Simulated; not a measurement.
**What DFT gives for Be$_{2}$Ag**

```xyz
6
Lattice="-0.0120 3.2269 3.2603 3.1563 0.0052 3.2431 3.1217 3.1752 0.0398" Properties=species:S:1:pos:R:3 pbc="T T T"
Ag    3.1385    6.2623    3.3534
Ag    1.4908    1.4191    1.7593
Be    3.9310    4.0461    4.0690
Be    3.9526    2.2830    2.4892
Be    2.2917    2.4411    4.0628
Be    2.2737    3.9906    2.5179
```

Single point with r2SCAN, no spin polarisation. Cutoff 500 eV, PAW datasets, 5×5×5 (shifted by 0.5, 0.5, 0.5 steps) k mesh, fermi-dirac filling (width 0.1 eV).

(1) Metal or insulator?

(2) Which atom feels the largest force, and which way?

(3) Is the cell too large or too small?

(4) What is the formation energy?

Origin: a known structure type with other elements, at an estimated volume, so it need not be a known compound. Caveats: the k mesh is coarse if the cell is a metal.

Answers

(1) It is a metal, with about 0.74 states/eV a cell as the mean within 0.25 eV of the Fermi level.

(2) The largest is on Ag2: 1.18 eV/Å, components (0.61, 0.73, -0.70). It makes 147° with the line to a nearest neighbour, Be3 at 2.43 Å, pointing away from it.

(3) The pressure is 1.8 GPa (compression positive), so with the atoms held at these fractions the cell would first expand; the forces are large, so a full relaxation may end otherwise. The principal stresses -1.1, 2.0, 4.5 GPa differ, so its shape would change too.

(4) 0.07 eV an atom against the elements' usual phases (free molecules for gases, crystals otherwise, with no correction for O₂ or N₂), so at this geometry it isn't bound against them. Relaxing would lower it.

Run time: the run behind this (6 atoms in its input) took 41 s on one thread (processor not recorded). The program was a development build.
